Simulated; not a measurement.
A starting guess for SiCO$_{4}$:

```
CELL_PARAMETERS angstrom
     -2.10000     2.10000     3.10000
      2.10000    -2.10000     3.10000
      2.10000     2.10000    -3.10000
ATOMIC_POSITIONS crystal
  Si 0.00000 0.00000 0.00000
  C  0.75000 0.25000 0.50000
  O  0.37500 0.32500 0.45000
  O  0.87500 0.92500 0.55000
  O  0.67500 0.12500 0.05000
  O  0.07500 0.62500 0.95000
```

Question: What pressure and largest force component does plane-wave PAW PBEsol find here?

Answer: 5.3 GPa and 5.85 eV/Å.

Question: Cell and atoms are relaxed under the start's symmetry. What changes?

Answer: The volume grows by 14.8 % and the energy changes by -493 meV/atom; space group I-4. Structure at the end of this first relaxation, on an 8×8×8 k-mesh:
```
CELL_PARAMETERS angstrom
     -2.18939     2.18939     3.27480
      2.18939    -2.18939     3.27480
      2.18939     2.18939    -3.27480
ATOMIC_POSITIONS crystal
  Si 0.00000 0.00000 0.00000
  C  0.75000 0.25000 0.50000
  O  0.41353 0.27670 0.42699
  O  0.84970 0.98654 0.57301
  O  0.72330 0.15030 0.13684
  O  0.01346 0.58647 0.86316
```

The start of the workflow was typed in or built on a structure type; neither database checked (COD, Materials Project) lists it. Its standing as an ambient phase is unchecked. The cell was relaxed with PBEsol under the symmetry of its start; whether a distortion lowers the energy is not shown.

Potentials: the later of the program's two PAW sets.
